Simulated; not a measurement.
Here is the system:

YB2:
```cif
data_B4Y2
_chemical_formula_sum 'Y2 B4'
_space_group_name_H-M_alt 'I4/mmm'
_space_group_IT_number 139
_space_group_name_Hall '-I 4 2'
_cell_length_a 2.81444
_cell_length_b 2.81444
_cell_length_c 9.11165
_cell_angle_alpha 90.000
_cell_angle_beta 90.000
_cell_angle_gamma 90.000
loop_
_atom_site_label
_atom_site_type_symbol
_atom_site_symmetry_multiplicity
_atom_site_Wyckoff_symbol
_atom_site_fract_x
_atom_site_fract_y
_atom_site_fract_z
_atom_site_occupancy
Y1 Y 2 a 0.00000 0.00000 0.00000 1
B1 B 4 e 0.00000 0.00000 0.28494 1
```
(The calculation used a cell of 3 atoms; values per cell refer to that cell.)

This is the PBEsol-relaxed structure.

Task: All from PBEsol (plane waves, PAW), unless another level is named. Estimate the electronic character.

Result: metallic (no gap).

Task: Next, the formation energy from the elements (no fitted shifts)?

Result: 0.66 eV/atom.

Task: And the density of states at the Fermi level?

Result: 0.45 states/eV per atom (mean over ±0.08 eV).

Task: And the gap with spin–orbit coupling?

Result: none (metallic).

A made-up cell: these elements were put on the sites of a structure type; neither database checked (COD, Materials Project) lists it. COD files the formula under space group No. 191, so this cell is another polymorph or a model. Its standing as an ambient phase is unchecked. Symmetry was held in the PBEsol relaxation. At this level the phase is dynamically unstable (imaginary phonons). The run is not spin-polarised. The references are the lowest solids computed at this level, not always the standard phases. Spin–orbit coupling is left out wherever it is not named.

Potentials: the earlier of the program's two PAW sets. The files were generated under PBE; for other functionals the program regenerates the frozen cores, and for LDA and PBEsol the local potential too.
